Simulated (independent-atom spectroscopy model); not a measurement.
# X-ray reflectivity of WSe₂ / SrTiO₃

Model calculation of the specular X-ray reflectivity by Parratt recursion with Névot-Croce roughness and Henke factors; no beam divergence or background; θ is the grazing angle of incidence, not 2θ. Photon energy 8047.8 eV; layers from the top.

```
 layer  density (g/cm³)  thickness (nm)  roughness of its top (nm)
  WSe₂             8.21            6.75                       0.79
SrTiO₃             5.12       substrate                       0.23
```

(θ (°), log₁₀ R): (0.100, -0.02), (0.150, -0.02), (0.200, -0.04), (0.250, -0.05), (0.300, -0.10), (0.350, -0.43), (0.400, -0.70), (0.450, -0.97), (0.500, -1.25), (0.550, -1.55), (0.600, -1.89), (0.650, -2.28), (0.700, -2.68), (0.750, -3.01), (0.800, -3.10), (0.850, -3.04), (0.900, -3.00), (0.950, -3.01), (1.000, -3.06), (1.050, -3.17), (1.100, -3.32), (1.150, -3.52), (1.200, -3.79), (1.250, -4.16), (1.300, -4.69), (1.350, -5.57), (1.400, -5.37), (1.450, -4.85), (1.500, -4.61), (1.550, -4.50), (1.600, -4.48), (1.650, -4.52), (1.700, -4.61), (1.750, -4.75), (1.800, -4.94), (1.850, -5.18), (1.900, -5.46), (1.950, -5.71), (2.000, -5.81), (2.050, -5.74)

The reflectivity stays below one half from 0.35° on. Away from its ends the grid shows 3 minima deeper than 0.02 in log₁₀ R, and log₁₀ R is -5.7 at 2.05°.
